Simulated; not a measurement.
Pressure against volume in In₂GaAs₃

The structure comes from a generated guess, relaxed at this level; another structure or a mixture of phases may lie lower.

The calculation used an electronic-structure code, DFT PBE, scalar-relativistic, plane waves, PAW. Plane waves to 420 eV, a 12×12×4 mesh through Γ for the 6-atom cell and 0.10 eV Gaussian smearing; no spin polarisation.

```
In Ga As
1.0
     4.27281    0.00000    0.00000
    -2.13641    3.70036    0.00000
     0.00000    0.00000   10.49223
In Ga As
2 1 3
Direct
  0.33333 0.66667 0.00533
  0.66667 0.33333 0.66029
  0.00000 0.00000 0.33273
  0.33333 0.66667 0.75117
  0.66667 0.33333 0.40486
  0.00000 0.00000 0.09563
```

The cell was set to several volumes, with shape and atoms relaxed at each where symmetry leaves them free. Pressure is positive in compression, and energies count from the lowest row. 

```csv
row,V (Å³/atom),P (GPa),ΔE (meV/atom)
1,24.331,8.81,80.9
2,25.160,6.02,42.7
3,25.990,?,?
4,26.819,1.67,4.2
5,27.649,0.00,0.0
6,28.478,-1.41,3.8
7,29.308,-2.59,14.2
8,30.414,-3.88,36.8
```

Question: Find B = −V·ΔP/ΔV from rows 4 and 6 and from rows 1 and 2, and from the two its slope B′ and its value B0 at zero pressure.

Answer: Rows 4 and 6 give −(26.819 + 28.478)/2 × (-1.41 − (1.67))/(28.478 − 26.819) = 51.3 GPa at a mean pressure of 0.13 GPa. Rows 1 and 2 give −(24.331 + 25.160)/2 × (6.02 − (8.81))/(25.160 − 24.331) = 83.3 GPa at a mean pressure of 7.42 GPa. So B′ = (83.3 − 51.3)/(7.42 − (0.13)) = 4.39 and B0 = 51.3 − 4.39 × (0.13) = 50.7 GPa. A third-order Birch–Murnaghan fit to all the energies gives B0 = 51.1 GPa and B′ = 4.7.

Question: Estimate the pressure and energy of row 3.

Answer: From row 5, V0 = 27.649 × (1 + (0.00)/50.7) = 27.649 Å³/atom. Murnaghan's form P = (B0/B′)·[(V0/V)^B′ − 1] gives (50.7/4.39) × [(27.649/25.990)^4.39 − 1] = 3.60 GPa; the computed pressure is 3.66 GPa, so the estimate is off by -0.06 GPa. The work of compression from row 4, with the mean of the two pressures, gives ΔE = 4.2 + (3.60 + 1.67)/2 × (26.819 − 25.990)/160.2 × 1000 = 17.8 meV/atom (1 eV/Å³ = 160.2 GPa); the computed value is 17.9 meV/atom.

The zero gap may come from the functional, which often closes small gaps. All volumes keep the k mesh of the relaxed cell. A structure relaxed within its symmetry needn't be a true minimum.

Wall times with 6 atoms in the input, where recorded: PBE cell relaxation, 41 s; PBE fixed-volume relaxation (7 runs), 66 to 94 s each. They ran on 4 threads of Arm Neoverse V1. Launch command: `dft run input.yaml --threads 4 --pin off --max-ram 8192MiB --backend cpu --events-out ev --progress --plain --runs-dir out`. Each time covers all that its run computed. The hosts were shared, so the times are rough. The program was a development build.
